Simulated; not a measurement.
# AlN with Cd replacing Al: gradients before and after relaxing the atoms

Start: a supercell of AlN (wurtzite type, P6_3mc) built from a structure deposited in the COD (the entry's cell lengths or inner coordinates differ somewhat from later room-temperature determinations), with all atoms left at the host's positions.

Space group P3m1 (No. 156); a = 6.2260, c = 9.9620 Å, γ = 120.00°.

| site | Wyckoff | site symmetry | x | y | z |
| --- | --- | --- | --- | --- | --- |
| Cd | 1a | 3m. | 0.0000 | 0.0000 | 0.0000 |
| Al2 | 1a | 3m. | 0.0000 | 0.0000 | 0.5000 |
| Al3 | 3d | .m. | 0.0000 | 0.5000 | 0.0000 |
| Al4 | 3d | .m. | 0.0000 | 0.5000 | 0.5000 |
| Al9 | 3d | .m. | 0.1667 | 0.8333 | 0.2500 |
| Al10 | 3d | .m. | 0.1667 | 0.8333 | 0.7500 |
| Al15 | 1c | 3m. | 0.6667 | 0.3333 | 0.2500 |
| Al16 | 1c | 3m. | 0.6667 | 0.3333 | 0.7500 |
| N17 | 1a | 3m. | 0.0000 | 0.0000 | 0.1900 |
| N18 | 1a | 3m. | 0.0000 | 0.0000 | 0.6900 |
| N19 | 3d | .m. | 0.0000 | 0.5000 | 0.1900 |
| N20 | 3d | .m. | 0.0000 | 0.5000 | 0.6900 |
| N25 | 3d | .m. | 0.1667 | 0.8333 | 0.4400 |
| N26 | 3d | .m. | 0.1667 | 0.8333 | 0.9400 |
| N31 | 1c | 3m. | 0.6667 | 0.3333 | 0.4400 |
| N32 | 1c | 3m. | 0.6667 | 0.3333 | 0.9400 |

One atom of each set is listed.

Computed with an electronic-structure code: DFT, PBE, plane waves and PAW, scalar-relativistic, 420 eV cutoff, Γ-centred 4×4×2 k-points, Fermi–Dirac smearing 0.01 eV, cell charge -1.

The largest force at the start is 7.8 eV/Å. Relaxing the ions at fixed cell moves them by 0.365 Å at most (atom 17, N) and 0.094 Å rms.

```tsv
site	moved (Å)	first shell before	first shell after	V_zz before (10²¹ V/m²)	η before
Cd	0.097	4 N at 1.89 Å	4 N at 2.11–2.16 Å	2.46	0.00
Al2	0.063	4 N at 1.89 Å	4 N at 1.90–1.91 Å	-0.029	0.00
Al3	0.046	4 N at 1.89 Å	4 N at 1.83–1.93 Å	0.76	0.07
Al9	0.046	4 N at 1.89 Å	4 N at 1.84–1.89 Å	-0.68	0.95
Al10	0.033	4 N at 1.89 Å	4 N at 1.84–1.90 Å	-0.43	0.18
N17	0.365	1 Cd at 1.89 Å, 3 Al at 1.89 Å	3 Al at 1.84 Å, 1 Cd at 2.16 Å; also 1 Al at 2.66 Å	-0.011	0.00
N19	0.008	4 Al at 1.89 Å	4 Al at 1.89–1.93 Å	0.24	0.10
N20	0.033	4 Al at 1.89 Å	4 Al at 1.86–1.90 Å	-0.34	0.24
N25	0.052	4 Al at 1.89 Å	4 Al at 1.87–1.90 Å	-0.40	0.28
N26	0.187	3 Al at 1.89 Å, 1 Cd at 1.89 Å	3 Al at 1.83–1.84 Å, 1 Cd at 2.11 Å	0.57	0.81
```

Question: What are V_zz and η after the relaxation?

Answer: 

```csv
site,V_zz after,η after,change of V_zz
Cd,3.30,0.00,+0.84
Al2,0.83,0.00,+0.86
Al3,2.02,0.23,+1.26
Al9,-1.31,0.48,-0.63
Al10,-1.02,0.31,-0.59
N17,1.05,0.00,+1.06
N19,-0.26,0.57,–
N20,-0.60,0.25,-0.26
N25,-0.97,0.06,-0.57
N26,1.19,0.09,+0.62
```

The largest change of V_zz along a kept axis is on Al3, from 0.76 to 2.02. Small gradients that grow severalfold: N17 (-0.011 to 1.05). In per cent, |V_zz| changes by +34 on Cd, +92 to +165 on Al, +109 on N (all sites that start above 0.5). Where |V_zz| stays above 0.1 and the axes keep their order, η moves most on N26, from 0.81 to 0.09. On Al10 V_xx and V_yy change places (or their axes turn by over 50°), so the two values of η hide a larger change. V_zz changes sign on Al2 (same axis). On N19, Al4 (not all in the table) the largest principal value lies along another axis in the second run, so the two V_zz can't be compared directly. The table leaves out 6 of the 16 sites, with |V_zz| up to 0.74; their tensors move by 0.27 at most along any direction. The statements above cover all sites. The host's own positions weren't relaxed first, so part of the change far from the defect can be the host's relaxation.

The defect repeats with the cell of 32 atoms, so it feels its images: sites between two images don't show the values beside a lone defect, and zeros or small values of η there can come from the images' arrangement. Al and N carry a gradient in the pure host already, so the values there aren't the defect's effect alone. A uniform background compensates the cell's charge. Without spin–orbit coupling (the program notes it for Cd) the gradients can shift by some per cent, and by up to a factor of two, as the program warns.
Before: The cell keeps the host's lattice, where the PBE pressure is 10 GPa (in a charged cell this depends on the convention for the mean potential). The neighbours have not yet relaxed around the defect (largest force 7.8 eV/Å), so the values at and beside it are those of a strained start, not of the defect in a real crystal.
After: The relaxation keeps the site symmetry 3m of the start, so the impurity can move only along its axis; a start off the site could end lower. The cell keeps the host's lattice, where the PBE pressure is 7 GPa (in a charged cell this depends on the convention for the mean potential).

Time and hardware: of two timed runs behind this (inputs of 32 atoms), the shorter took 35 s of wall time and the longer 99 s, on one thread of Arm Neoverse V2. Launch command: `dft run input.yaml --threads 1 --pin off --max-ram 3072MiB --backend cpu --events-out ev --progress --plain --runs-dir out`. The machines were shared with other jobs. The program was a development build.
